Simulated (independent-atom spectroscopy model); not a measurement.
**NaRh₂O₄: ion backscattering**

Material: NaRh₂O₄, density 6.635 g/cm³ (from a DFT-relaxed cell). Calculated for a thin film: kinematic factor at the mean atomic weight, Rutherford cross section in the laboratory frame with L'Ecuyer screening, area = atoms × cross section. Energy loss, isotope splitting and nuclear resonances are left out, resolution is ideal, and atoms about as light as the ion give no peak.

Conditions: 2 MeV ⁴He ions, scattering angle 160°.

| energy (keV) | assignment | relative intensity | kinematic factor | cross section (b/sr) |
| --- | --- | --- | --- | --- |
| 742 | O | 5.7 | 0.3708 | 0.0780 |
| 1011 | Na | 2.8 | 0.5053 | 0.157 |
| 1720 | Rh | 100.0 | 0.8599 | 2.76 |

Question: How do the shares of the listed intensity compare with the atomic fractions?

Answer: Rh: 92.2 % of the intensity, 28.6 % of the atoms; O: 5.2 % of the intensity, 57.1 % of the atoms; Na: 2.6 % of the intensity, 14.3 % of the atoms. The Rutherford cross section grows roughly as Z².
